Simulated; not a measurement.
Question: HfB₂ in space group P6/mmm (No. 191; Hf on 1a, B on 2d) is relaxed with PBEsol in a plane-wave PAW code. What lattice parameters of the conventional cell result?

Answer: a = 3.127 Å, c = 3.447 Å.

Question: Is it a metal or does it have a gap at this level?

Answer: No gap at this level.

The PBEsol relaxation kept the symmetry of its start; of distortions, only those at the zone centre were tested. The run is not spin-polarised. Scalar-relativistic: spin–orbit coupling is off unless named, which matters more the heavier the elements.

Potentials: the later of the program's two PAW sets.
